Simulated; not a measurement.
Te2Pt (P-3m1), relaxed with PBE (plane waves, PAW): a = 4.088 Å, b = 4.088 Å, c = 5.394 Å, α = 90.00°, β = 90.00°, γ = 120.00°.

```
Item            Result
--------------  ------
ΔH_f (eV/atom)   -0.39
```

Q: The same phase is relaxed and computed with PBE+D3(BJ) in the same code. What are the cell and these values now?

A: a = b = 4.053 Å, c = 5.090 Å, α = β = 90.00°, γ = 120.00°.

- ΔH_f (eV/atom): -0.39

Weakly bound layers, chains or molecules computed without a dispersion correction, so cells and soft constants are ill determined: Te2Pt, P-3m1 (Te on 2d, Pt on 1a) with PBE. All cells were relaxed under the symmetry of their starts (and spin orders); stability against distortions was not tested throughout. Rows with no word on spin ran without spin polarisation. Spin–orbit coupling is left out wherever it is not named.

Potentials: the later of the program's two PAW sets.

The program is a plane-wave DFT code.

Formation energies count from the lowest solids of the elements computed at the same level, not from gases.
